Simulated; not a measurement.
## Strain response of RbAu$_{5}$

The calculation used DFT PBEsol, scalar-relativistic, plane waves, PAW. (420 eV cutoff, 6×6×8 k-mesh, Gaussian smearing of 0.10 eV, no spin polarisation)

Reference structure (relaxed):

```xyz
6
Lattice="5.7536 0.0000 0.0000 -2.8768 4.9828 0.0000 0.0000 0.0000 4.4488" Properties=species:S:1:pos:R:3 pbc="T T T"
Rb    0.0000    0.0000    0.0000
Au    0.0000    3.3219    0.0000
Au    2.8768    1.6609    0.0000
Au    2.8768    0.0000    2.2244
Au    1.4384    2.4914    2.2244
Au   -1.4384    2.4914    2.2244
```

Deformation: biaxial strain in the a-b plane, with the length and tilt of c and the atoms relaxed, all within the symmetry that the strain leaves. Energies are extrapolated to zero smearing.

Spin–orbit coupling is left out, which can shift energies with elements as heavy as these.

| strain (%) | ΔE (meV/atom) | a (Å) | b (Å) | c (Å) |
| --- | --- | --- | --- | --- |
| -3.0 | 16.1 | 5.581 | 5.581 | 4.561 |
| -2.0 | 7.0 | 5.639 | 5.639 | 4.522 |
| -1.0 | 1.6 | 5.696 | 5.696 | 4.485 |
| +0.0 | 0.0 | 5.754 | 5.754 | 4.449 |
| +1.0 | 1.4 | 5.811 | 5.811 | 4.411 |
| +2.0 | 4.4 | 5.869 | 5.869 | 4.369 |
| +3.0 | 9.2 | 5.926 | 5.926 | 4.330 |

Question: What stiffness (1/V) d²E/dε² at zero strain does a cubic fit over all points give?

Answer: A cubic fit gives (1/V) d²E/dε² = 211 GPa at zero strain (twice the biaxial modulus).

Question: How does the free axis c answer a small strain?

Answer: Between the innermost points its strain is -0.84 times the applied one.

Wall times with 6 atoms in the input, where recorded: PBEsol single point, 17 s; PBEsol cell relaxation (6 runs), 62 to 91 s each. They ran on one thread of Arm Neoverse V1. Launch command: `dft run input.yaml --threads 1 --pin off --max-ram 2560MiB --backend cpu --events-out ev --progress --plain --runs-dir out`. Each time covers all that its run computed. The hosts were shared with other jobs. The program was a development build.
